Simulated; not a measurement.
**CdCl2-type ThN2**

Level of theory: DFT, PBEsol, scalar-relativistic, no spin polarisation; plane waves to 420 eV with PAW datasets, Γ-centred 10×10×10 mesh, 0.05 eV Gaussian smearing; PAW files: the program's generated set soft_2.

```cif
data_structure
_symmetry_space_group_name_H-M 'P 1'
_symmetry_Int_Tables_number 1
_cell_length_a 5.1179
_cell_length_b 5.1179
_cell_length_c 5.1179
_cell_angle_alpha 45.369
_cell_angle_beta 45.369
_cell_angle_gamma 45.369
_cell_volume 61.84
loop_
_atom_site_label
_atom_site_type_symbol
_atom_site_fract_x
_atom_site_fract_y
_atom_site_fract_z
_atom_site_occupancy
Th1 Th 0.00000 0.00000 0.00000 1
N1 N 0.28377 0.28377 0.28377 1
N2 N 0.71623 0.71623 0.71623 1
```

The structure was built from a prototype; whether the compound forms in it isn't claimed.

At this volume the pressure is -6.6 GPa, so the search was stopped short, and this level's equilibrium lies at a smaller volume.

A non-hydrostatic stress of up to 0.2 GPa remains in this cell.

Path: Γ–T–H2 | H0–L–Γ–S0 | S2–F–Γ, with Γ = (0.000, 0.000, 0.000), T = (0.500, 0.500, 0.500), H2 = (0.792, 0.208, 0.500), H0 = (0.500, -0.208, 0.208), L = (0.500, 0.000, 0.000), S0 = (0.354, -0.354, 0.000), S2 = (0.646, 0.000, 0.354), F = (0.500, 0.000, 0.500) in reciprocal vectors of the calculation's cell.

**Question.** Is it a metal or an insulator, and if it has a gap, where are the band edges on this path?

**Answer.** A metal: bands cross the Fermi level.

Levels between -5 and 3 eV from the Fermi level at the path's named points:
| point | below E_F (eV) | above E_F (eV) |
| --- | --- | --- |
| Γ | -3.88 -3.88 -2.39 -0.78 | 0.20 0.20 |
| T | -3.84 -3.84 -1.59 -1.05 | 0.20 0.20 |
| H2 and H0 | -2.96 -2.07 -1.43 -0.40 -0.23 | 0.11 |
| L | -3.25 -1.66 -0.98 -0.75 -0.54 -0.35 |  |
| S0 and S2 | -2.96 -1.86 -1.66 -0.36 -0.08 -0.01 |  |
| F | -3.57 -1.46 -1.20 -0.59 -0.19 -0.08 |  |

A formal count (Th⁴⁺, N³⁻) falls 2 electrons a formula unit short of closing the anions' shells, so the anion bands keep holes, which fits the metal found.

It took roughly 30 core-seconds on a shared host.

For elements this heavy, spin–orbit coupling would shift levels and gaps; it isn't included here.
